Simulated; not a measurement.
FeS:
```xyz
4
Lattice="3.5917 0.0000 0.0000 0.0000 3.5917 0.0000 0.0000 0.0000 5.9395" Properties=species:S:1:pos:R:3 pbc="T T T"
Fe     1.7959     1.7959     0.0000
Fe     0.0000     0.0000     0.0000
S      1.7959     0.0000     1.2133
S      0.0000     1.7959     4.7262
```

Relaxed with PBE. Special points in fractions of this cell's reciprocal vectors: Γ (0.000, 0.000, 0.000); X (0.000, 0.500, 0.000); M (0.500, 0.500, 0.000); Z (0.000, 0.000, 0.500); R (0.000, 0.500, 0.500); A (0.500, 0.500, 0.500).

Problem. List the band energies nearest the Fermi level at these points for PBE in a plane-wave PAW code.

Solution. In eV from the Fermi level; about four levels below and three above (degenerate sets whole), none deeper than 8.9 eV; points with the same levels are listed once.

```csv
k,below,above
Γ,-3.22 -0.65 -0.35 -0.05,0.33 0.33 0.94
X,-1.39 -1.39 -0.78 -0.78,1.32 1.32 1.85 1.85
M,-0.48 -0.48 -0.36 -0.36,1.17 1.17 5.67 5.67
Z,-3.22 -0.63 -0.15 -0.05,0.35 0.35 0.85
R,-1.34 -1.34 -0.87 -0.87,1.65 1.65 1.88 1.88
A,-0.60 -0.60 -0.36 -0.36,1.21 1.21 6.43 6.43
```

Space group P4/nmm. The workflow started from a Materials Project entry (that database holds measured and hypothetical structures alike); the Crystallography Open Database files this formula in space group No. 129, but the cells were not matched. Its standing as an ambient phase is unchecked. Symmetry was held in the PBE relaxation; whether a distortion lowers the energy is not shown. The run is not spin-polarised. A crystal of weakly bound layers computed without a dispersion correction: the cell and the soft elastic constants depend strongly on that.

Potentials: the later of the program's two PAW sets.
